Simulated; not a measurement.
# Na started on a Sr site next to an O vacancy in cubic perovskite SrTiO3, 39 atoms, charge +1

All numbers come from an electronic-structure code (PAW, plane waves, no spin–orbit coupling) at the single k point (¼, ¼, ¼) without its symmetry partners. The atoms were relaxed with PBEsol in a fixed cell; other functionals are single points on those atoms unless said otherwise. The valence top and gap of the host come from its small cell on a dense mesh, with the band extrema sought between the mesh points, lined up by the mean potential, PBEsol gap 1.85 eV, HSE06 gap 3.37 eV. The charge correction uses an assumed dielectric constant of 300.

Cell: a = 7.783 Å, b = 7.783 Å, c = 7.783 Å, α = 90.00°, β = 90.00°, γ = 90.00°.

Nearest atoms after relaxation, from the placed atom (for vacancies from the middle of the vacant sites): O at 2.64 Å, O at 2.65 Å, O at 2.68 Å, O at 2.69 Å, O at 2.70 Å, O at 2.78 Å, O at 2.78 Å, O at 2.81 Å.

Chemical potentials μ are those of reference phases of the elements at zero temperature by the same functional (the usual solids, diamond for C, grey Sn, and the molecules H2, N2, O2, F2, Cl2, Br2 and S8).

```tsv
functional	E(defect) − E(host) − Σ nμ + q·E_VBM (eV)	monopole (eV)	alignment (eV)	formation energy at E_F = VBM (eV)	moment (μB)	wall time, shared host
PBEsol	6.01	0.01	-0.59	5.43	0 (no spin)	64 s on NVIDIA H100 (relaxation)
```

Task: Estimate the formation energy and moment that HSE06 gives on these atoms.

Result: 4.50 eV at E_F = VBM (5.08 eV before the monopole term 0.01 eV and the alignment -0.59 eV), moment 0 (no spin).

Task: How does the monopole term follow by hand for this cubic cell?

Result: q²·α·e²/(4πε₀)/(2εL) with the Madelung constant α = 2.837 and e²/4πε₀ = 14.40 eV·Å: 1 × 2.837 × 14.40 / (2 × 300 × 7.783) = 0.01 eV.

All elements are taken at their own reference at once; growth conditions shift these energies, within the limits that competing phases set.

The ideal cubic host may itself distort, and that gain is in these energies.

One k point and a cell of this size can leave errors of several tenths of an eV in such numbers.
